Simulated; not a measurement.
YbPb (L1₀ or tetragonal B2, P4/mmm) at seven volumes, r²SCAN in a plane-wave PAW code, shape and atoms relaxed at each. One row is withheld.

```csv
V (Å³/atom),P (GPa)
25.784,5.18
26.635,3.16
27.485,1.45
28.335,0.00
29.185,-1.24
30.035,-2.27
30.885,?
```

Task: Fit the shown pressures and predict the withheld one.

Result: P = (3/2)B₀(x^(7/2) − x^(5/2))[1 + (3/4)(B′ − 4)(x − 1)] with x = (V₀/V)^(2/3). Least squares on the six rows gives V₀ = 28.334 Å³/atom, B₀ = 44.5 GPa, B′ = 4.48. At V = 30.885, x = 0.9441 and P = -3.16 GPa. The run itself gave -3.11 GPa.

The workflow started from an entry of the Crystallography Open Database (COD). Its standing as an ambient phase is unchecked. Symmetry was held in the r²SCAN relaxation; whether a distortion lowers the energy is not shown. The workflow began spin-polarised and lost its moments. The cell computed holds one magnetic atom, so no antiferromagnetic order was within reach. The 4f shell is in the valence. No Hubbard U is applied. Scalar-relativistic: spin–orbit coupling is off unless named, which matters more the heavier the elements.

Potentials: the later of the program's two PAW sets.
